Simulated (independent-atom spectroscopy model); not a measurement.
X-ray reflectivity of GaP / Rh / MgO

Calculated: specular X-ray reflectivity by Parratt recursion with Névot-Croce roughness and Henke factors; no beam divergence or background; θ is the grazing angle of incidence, not 2θ. Photon energy 8047.8 eV; layers from the top.

| layer | density (g/cm³) | thickness (nm) | roughness of its top (nm) |
| --- | --- | --- | --- |
| GaP | 4.03 | 4.87 | 0.57 |
| Rh | 12.18 | 3.6 | 0.66 |
| MgO | 3.58 | substrate | 0.94 |

| θ (°) | log₁₀ R |
| --- | --- |
| 0.1 | -0.01 |
| 0.15 | -0.02 |
| 0.2 | -0.02 |
| 0.25 | -0.04 |
| 0.3 | -0.13 |
| 0.35 | -0.25 |
| 0.4 | -0.43 |
| 0.45 | -0.65 |
| 0.5 | -0.92 |
| 0.55 | -1.20 |
| 0.6 | -1.43 |
| 0.65 | -1.57 |
| 0.7 | -1.66 |
| 0.75 | -1.74 |
| 0.8 | -1.84 |
| 0.85 | -1.97 |
| 0.9 | -2.14 |
| 0.95 | -2.34 |
| 1 | -2.60 |
| 1.05 | -2.90 |
| 1.1 | -3.26 |
| 1.15 | -3.67 |
| 1.2 | -4.12 |
| 1.25 | -4.52 |
| 1.3 | -4.79 |
| 1.35 | -5.06 |
| 1.4 | -5.49 |
| 1.45 | -5.71 |
| 1.5 | -5.20 |
| 1.55 | -4.82 |
| 1.6 | -4.60 |
| 1.65 | -4.48 |
| 1.7 | -4.43 |
| 1.75 | -4.44 |
| 1.8 | -4.49 |
| 1.85 | -4.58 |
| 1.9 | -4.72 |
| 1.95 | -4.89 |
| 2 | -5.10 |
| 2.05 | -5.35 |

The reflectivity stays below one half from 0.4° on. Away from its ends the grid shows 1 minimum deeper than 0.02 in log₁₀ R, and log₁₀ R is -5.3 at 2.05°.
